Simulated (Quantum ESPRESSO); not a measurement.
Electric field gradients in Sr2ZrO4

```
Sr2ZrO4
1.0
   -2.08758     2.08758     6.42317
    2.08758    -2.08758     6.42317
    2.08758     2.08758    -6.42317
Sr Zr O
2 1 4
Direct
  0.35254   0.35254   0.00000
  0.64746   0.64746   0.00000
  0.00000   0.00000   0.00000
  0.16607   0.16607   0.00000
  0.83393   0.83393   0.00000
  0.50000   0.00000   0.50000
  0.00000   0.50000   0.50000
```
Geometry: a computed entry of the Materials Project; it was not checked against measured cells. It is Sr2ZrO4 in I4/mmm; whether this form has been observed was not checked. Stability against distortions was not tested. Forces on the atoms reach 0.24 eV/Å at this level. The run has no spin polarisation.

Computed: field gradients by the PAW reconstruction of the field gradient on a scalar-relativistic PBE ground state (a modified build of Quantum ESPRESSO, JTH datasets), 22.5 Ha, k-mesh 8×8×8 through Γ.

| site | site symmetry | Vzz (a.u.) | η_Q | ∣C_Q∣ (MHz) |
|---|---|---|---|---|
| Sr (atoms 1, 2) | 4mm | -0.745 | 0.00 | 53.4 (⁸⁷Sr) |
| Zr (atom 3) | 4/mmm | 0.074 | 0.00 | 3.05 (⁹¹Zr) |
| O1 (atoms 4, 5) | 4mm | -0.312 | 0.00 | 1.88 (¹⁷O) |
| O2 (atoms 6, 7) | mmm | -0.196 | 0.70 | 1.18 (¹⁷O) |

Quadrupole moments taken as inputs (sizes, barn, from the tables of PySCF and pymatgen): ⁸⁷Sr 0.305, ⁹¹Zr 0.176, ¹⁷O 0.0256.

Convention: |Vzz| is the largest principal value, η_Q = (Vxx − Vyy)/Vzz, |C_Q| = |eQVzz/h|. Cores are frozen. Against all-electron runs on small test molecules, this scheme's |Vzz| missed by −2 to +6 % on O. Sr, Zr had no test against all-electron runs. The structure is static (0 K, no zero-point motion).
